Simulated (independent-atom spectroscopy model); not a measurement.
## X-ray reflectivity of CeO₂ / SrTiO₃

Model calculation of the specular X-ray reflectivity by Parratt recursion with Névot-Croce roughness and Henke factors; no beam divergence or background; θ is the grazing angle of incidence, not 2θ. Photon energy 10000 eV; layers from the top.

```
 layer  density (g/cm³)  thickness (nm)  roughness of its top (nm)
  CeO₂             6.72            4.59                        0.2
SrTiO₃             5.12       substrate                       0.94
```

| θ (°) | log₁₀ R |
| --- | --- |
| 0.1 | -0.03 |
| 0.15 | -0.05 |
| 0.2 | -0.08 |
| 0.25 | -0.22 |
| 0.3 | -0.89 |
| 0.35 | -1.21 |
| 0.4 | -1.47 |
| 0.45 | -1.70 |
| 0.5 | -1.92 |
| 0.55 | -2.14 |
| 0.6 | -2.36 |
| 0.65 | -2.56 |
| 0.7 | -2.76 |
| 0.75 | -2.93 |
| 0.8 | -3.08 |
| 0.85 | -3.19 |
| 0.9 | -3.29 |
| 0.95 | -3.37 |
| 1 | -3.44 |
| 1.05 | -3.52 |
| 1.1 | -3.59 |
| 1.15 | -3.67 |
| 1.2 | -3.75 |
| 1.25 | -3.83 |
| 1.3 | -3.92 |
| 1.35 | -4.00 |
| 1.4 | -4.08 |
| 1.45 | -4.15 |
| 1.5 | -4.22 |
| 1.55 | -4.29 |
| 1.6 | -4.36 |
| 1.65 | -4.42 |
| 1.7 | -4.48 |
| 1.75 | -4.54 |
| 1.8 | -4.59 |
| 1.85 | -4.65 |
| 1.9 | -4.71 |
| 1.95 | -4.76 |
| 2 | -4.82 |
| 2.05 | -4.87 |
| 2.1 | -4.93 |
| 2.15 | -4.98 |
| 2.2 | -5.03 |
| 2.25 | -5.08 |
| 2.3 | -5.13 |
| 2.35 | -5.19 |
| 2.4 | -5.23 |
| 2.45 | -5.28 |
| 2.5 | -5.33 |
| 2.55 | -5.38 |

The reflectivity stays below one half from 0.3° on. Away from its ends the grid shows no minima deeper than 0.02 in log₁₀ R, and log₁₀ R is -5.4 at 2.55°.
